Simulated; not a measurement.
# How much do the gradients of Cd depend on the method?

Cell: an entry of the Crystallography Open Database (COD), whose atoms a relaxation with PBE at fixed cell left in place.

```
CELL_PARAMETERS angstrom
2.97887 0.00000 0.00000
-1.48944 2.57978 0.00000
0.00000 0.00000 5.61765
ATOMIC_POSITIONS crystal
Cd 0.33333 0.66667 0.25000
Cd 0.66667 0.33333 0.75000
```

Atoms are numbered from 1 in the order listed; like atoms form one site, named after its first atom.

First run. Level of theory: DFT, PBE, plane waves and PAW, scalar-relativistic, 420 eV cutoff, Γ-centred 13×13×6 k-points, Fermi–Dirac smearing 0.05 eV.

```json
{"site": "Cd", "atom": "1", "V_zz (10²¹ V/m²)": "7.33", "η": "0.00"}
```

Second run. The same atoms and settings, except that the functional is r2SCAN and the cutoff is 500 eV.

Problem. Given the first result, estimate the second.

Solution. 

```
site  atom  V_zz     η  change of V_zz
  Cd     1  9.18  0.00           +1.85
```

The largest change of V_zz is on Cd, from 7.33 to 9.18.

The run finds no gap above 0.1 eV (a metal, or nearly one), so the gradients can move by 10 % or more with the k-mesh. Without spin–orbit coupling (the program notes it for Cd) the gradients can shift by some per cent, and by up to a factor of two, as the program warns.

Timing: of two timed runs behind this (inputs of 2 atoms), the shorter took 5.5 s of wall time and the longer 12 s, on one thread of Arm Neoverse V2. Launch command: `dft run input.yaml --threads 1 --pin off --max-ram 3072MiB --backend cpu --events-out ev --progress --plain --runs-dir out`. The hosts were shared, so the times are rough. The program was a development build.
